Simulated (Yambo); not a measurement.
Data:

```
GaAlN2
1.0
    3.04868     0.00000     0.00000
    0.00000     3.04868     0.00000
    0.00000     0.00000     4.29118
N Al Ga
2 1 1
Direct
  0.50000   0.00000   0.73941
  0.00000   0.50000   0.26059
  0.50000   0.50000   0.50000
  0.00000   0.00000   0.00000
```

Workflow: PBE (stringent potentials; Quantum ESPRESSO, PseudoDojo norm-conserving, 114 Ry, scalar-relativistic), then G0W0 in Yambo (4×4×4 Γ-centred k mesh, bands 5 to 197 and a 15 Ry block in the screening, 197 bands in G with the Bruneval-Gonze terminator, plasmon pole fitted at 27.2 eV).

**Question.** Give the PBE and G0W0 gaps between the band edges found on this mesh, and say where the edges lie.

**Answer.** Edges: Γ → M. PBE: 3.38 eV; G0W0: 4.52 eV. Convergence of the G0W0 settings was not tested. Spin-orbit splittings are left out.

Geometry strained from the cell relaxed with PBEsol, atoms relaxed again.

The structure is a Materials Project entry; no match was found in the copy of COD used, and its stability was not checked.
